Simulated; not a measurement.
CdO (rock salt)

```
CdO
1.0
    0.00000     2.35307     2.35307
    2.35307     0.00000     2.35307
    2.35307     2.35307     0.00000
O Cd
1 1
Direct
  0.00000   0.00000   0.00000
  0.50000   0.50000   0.50000
```

The slice is a {100} plane (indices of the conventional cell) through the point (0.500, 0.500, 0.500) (fractional), spanned by u = [100] and v = [0 1 -1] in vectors of this cell: u (3.33 Å) and v (3.33 Å, at 90° to u). It covers one period; positions are fractions (u, v).

These are r2SCAN (plane waves to 500 eV, PAW, scalar-relativistic) values and carry that method's errors. k mesh 12×12×12. Inside the PAW spheres the values are not all-electron values, and peaks at nuclei hang on which shells count as valence. CdO was relaxed with its symmetry unable to fall.

Three fields on this plane, each scaled to ten steps between its own extremes (0 low, 9 high; the total valence density on a logarithmic scale, the potential cut 8 eV below its top; x marks points blanked near nuclei; v = 0 in the bottom row):

Map A
```
|xxxxxxxxxx8632100012368xxxxxxxxx|
|xxxxxxxxxx8532100012358xxxxxxxxx|
|xxxxxxxxxx7532211122357xxxxxxxxx|
|xxxxxxxxx975433333334579xxxxxxxx|
|xxxxxxxxx865544444445568xxxxxxxx|
|xxxxxxxx97666666666666679xxxxxxx|
|xxxxxxx987777xxxxxxx777789xxxxxx|
|xxxxxx98777xxxxxxxxxxx77789xxxxx|
|xxxx987778xxxxxxxxxxxxx877789xxx|
|988776677xxxxxxxxxxxxxxx77667788|
|66555567xxxxxxxxxxxxxxxxx7655556|
|33334567xxxxxxxxxxxxxxxxx7654333|
|2222346xxxxxxxxxxxxxxxxxxx643222|
|0112346xxxxxxxxxxxxxxxxxxx643211|
|0001346xxxxxxxxxxxxxxxxxxx643100|
|0001346xxxxxxxxxxxxxxxxxxx643100|
|0001346xxxxxxxxxxxxxxxxxxx643100|
|0112346xxxxxxxxxxxxxxxxxxx643211|
|2222346xxxxxxxxxxxxxxxxxxx643222|
|33334567xxxxxxxxxxxxxxxxx7654333|
|66555567xxxxxxxxxxxxxxxxx7655556|
|988776677xxxxxxxxxxxxxxx77667788|
|xxxx987778xxxxxxxxxxxxx877789xxx|
|xxxxxx98777xxxxxxxxxxx77789xxxxx|
|xxxxxxx987777xxxxxxx777789xxxxxx|
|xxxxxxxx97666666666666679xxxxxxx|
|xxxxxxxxx865544444445568xxxxxxxx|
|xxxxxxxxx975433333334579xxxxxxxx|
|xxxxxxxxxx7532211122357xxxxxxxxx|
|xxxxxxxxxx8532100012358xxxxxxxxx|
|xxxxxxxxxx8632100012368xxxxxxxxx|
|xxxxxxxxxx9632000002369xxxxxxxxx|
```

Map B
```
|xxxxxxxxxx0256788876520xxxxxxxxx|
|xxxxxxxxxx0257889887520xxxxxxxxx|
|xxxxxxxxxx0367899987630xxxxxxxxx|
|xxxxxxxxx014689999986410xxxxxxxx|
|xxxxxxxxx035789999987530xxxxxxxx|
|xxxxxxxx01468899999886410xxxxxxx|
|xxxxxxx014678xxxxxxx876410xxxxxx|
|xxxxxx01357xxxxxxxxxxx75310xxxxx|
|xxxx001456xxxxxxxxxxxxx654100xxx|
|000013467xxxxxxxxxxxxxxx76431000|
|12234567xxxxxxxxxxxxxxxxx7654322|
|45566788xxxxxxxxxxxxxxxxx8876655|
|6677888xxxxxxxxxxxxxxxxxxx888776|
|7788899xxxxxxxxxxxxxxxxxxx998887|
|8889999xxxxxxxxxxxxxxxxxxx999988|
|8899999xxxxxxxxxxxxxxxxxxx999998|
|8889999xxxxxxxxxxxxxxxxxxx999988|
|7788899xxxxxxxxxxxxxxxxxxx998887|
|6677888xxxxxxxxxxxxxxxxxxx888776|
|45566788xxxxxxxxxxxxxxxxx8876655|
|12234567xxxxxxxxxxxxxxxxx7654322|
|000013467xxxxxxxxxxxxxxx76431000|
|xxxx001456xxxxxxxxxxxxx654100xxx|
|xxxxxx01357xxxxxxxxxxx75310xxxxx|
|xxxxxxx014678xxxxxxx876410xxxxxx|
|xxxxxxxx01468899999886410xxxxxxx|
|xxxxxxxxx035789999987530xxxxxxxx|
|xxxxxxxxx014689999986410xxxxxxxx|
|xxxxxxxxxx0367899987630xxxxxxxxx|
|xxxxxxxxxx0257889887520xxxxxxxxx|
|xxxxxxxxxx0256788876520xxxxxxxxx|
|xxxxxxxxxx0146788876410xxxxxxxxx|
```

Map C
```
|xxxxxxxxxx3100000000013xxxxxxxxx|
|xxxxxxxxxx2100000000012xxxxxxxxx|
|xxxxxxxxxx1000011100001xxxxxxxxx|
|xxxxxxxxx210012232210012xxxxxxxx|
|xxxxxxxxx100124565421001xxxxxxxx|
|xxxxxxxx10013579997531001xxxxxxx|
|xxxxxxx110136xxxxxxx631011xxxxxx|
|xxxxxx11014xxxxxxxxxxx41011xxxxx|
|xxxx210014xxxxxxxxxxxxx410012xxx|
|332110014xxxxxxxxxxxxxxx41001123|
|11100013xxxxxxxxxxxxxxxxx3100011|
|00000136xxxxxxxxxxxxxxxxx6310000|
|0000125xxxxxxxxxxxxxxxxxxx521000|
|0000247xxxxxxxxxxxxxxxxxxx742000|
|0001259xxxxxxxxxxxxxxxxxxx952100|
|0001369xxxxxxxxxxxxxxxxxxx963100|
|0001259xxxxxxxxxxxxxxxxxxx952100|
|0000247xxxxxxxxxxxxxxxxxxx742000|
|0000125xxxxxxxxxxxxxxxxxxx521000|
|00000136xxxxxxxxxxxxxxxxx6310000|
|11100013xxxxxxxxxxxxxxxxx3100011|
|332110014xxxxxxxxxxxxxxx41001123|
|xxxx210014xxxxxxxxxxxxx410012xxx|
|xxxxxx11014xxxxxxxxxxx41011xxxxx|
|xxxxxxx110136xxxxxxx631011xxxxxx|
|xxxxxxxx10013579997531001xxxxxxx|
|xxxxxxxxx100124565421001xxxxxxxx|
|xxxxxxxxx210012232210012xxxxxxxx|
|xxxxxxxxxx1000011100001xxxxxxxxx|
|xxxxxxxxxx2100000000012xxxxxxxxx|
|xxxxxxxxxx3100000000013xxxxxxxxx|
|xxxxxxxxxx3100000000013xxxxxxxxx|
```

Task: Assign the maps to these fields: electron localisation function (ELF); valence electron density; electrostatic potential energy of an electron, from the cell's mean.

Result: A is the valence electron density; B is the electrostatic potential energy of an electron, from the cell's mean; C is the electron localisation function (ELF).
